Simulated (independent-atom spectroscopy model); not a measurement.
## Y₃Ru: electron backscattering and penetration

Material: Y₃Ru, density 5.676 g/cm³ (from a DFT-relaxed cell). Monte Carlo simulation with 6000 electron tracks, free-atom Dirac elastic cross sections and the Joy-Luo stopping power; no straggling, secondaries or channelling.

Input settings:

```yaml
task: "sem"
elements: ["Y", "Ru"]
counts: [3, 1]
density: 5.676   # g/cm^3
beam_energy: [2, 7, 25]   # keV
tilt: 0   # deg
```

Beam tilt 0° from the normal.

```csv
beam (keV),backscatter coefficient,mean exit energy / beam energy,depth holding 99 % of tracks (nm),median deposition depth (nm),radius holding 90 % of exits (nm)
2,0.36,0.72,51,15,22
7,0.36,0.72,300,93,160
25,0.35,0.71,2300,710,1400
```

Run: 1.1 s of CPU time on 1 thread of Intel(R) Xeon(R) Processor @ 2.60GHz (shared host), peak memory 0.87 GiB.
